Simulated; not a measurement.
Sr₂NbBiO₆ — ⁸⁷Sr nuclear quadrupole resonance

Cell: a computed structure from the Materials Project (it need not be an observed phase).

Space group Pn-3:1 (No. 201); a = 8.5173 Å.

| site | Wyckoff | site symmetry | x | y | z |
| --- | --- | --- | --- | --- | --- |
| Sr1 | 2a | 23. | 0.5000 | 0.5000 | 0.5000 |
| Sr3 | 6d | 222.. | 0.0000 | 0.0000 | 0.5000 |
| Nb | 4b | .-3. | 0.2500 | 0.2500 | 0.2500 |
| Bi | 4c | .-3. | 0.7500 | 0.7500 | 0.7500 |
| O | 24h | 1 | 0.2130 | 0.2969 | 0.4805 |

One atom of each set is listed.

The numbers come from a DFT calculation (r2SCAN, plane waves and PAW, scalar-relativistic, 500 eV cutoff, Γ-centred 3×3×3 k-points, Fermi–Dirac smearing 0.02 eV).

⁸⁷Sr: I = 9/2, Q = 305.0 mb (year-2017 value). Static lattice, zero field.

Q: Predict the zero-field ⁸⁷Sr lines of each site.

A: For I = 9/2 and η = 0 the lines are |C_Q|/24 times 1, 2, 3 and 4; η shifts the lowest up most. Sites with |C_Q| under 0.05 MHz are left out.

```tsv
site	atoms	V_zz (10²¹ V/m²)	C_Q (MHz)	η	line frequencies (MHz)
Sr3	6	14.61	108	0.05	4.59, 8.95, 13.5, 17.9
```

At this cell the r2SCAN pressure is -5 GPa, so with r2SCAN the cell would shrink if it were relaxed. The entry's cell may itself be off. The largest force is 0.5 eV/Å, so the atoms aren't at the calculated equilibrium and relaxing them would move these values. Without spin–orbit coupling (the program notes it for Sr) the gradients can shift by some per cent, and by up to a factor of two, as the program warns.

Hardware: 1 thread of Intel Xeon Platinum 8488C (Sapphire Rapids) (x86_64; 64 cores open to the job, memory cap 2.5 GiB, no GPU), a shared host with a load of 0.6 a core. Wall time 1.9 min, CPU time 1.9 min, peak memory 2.2 GiB.
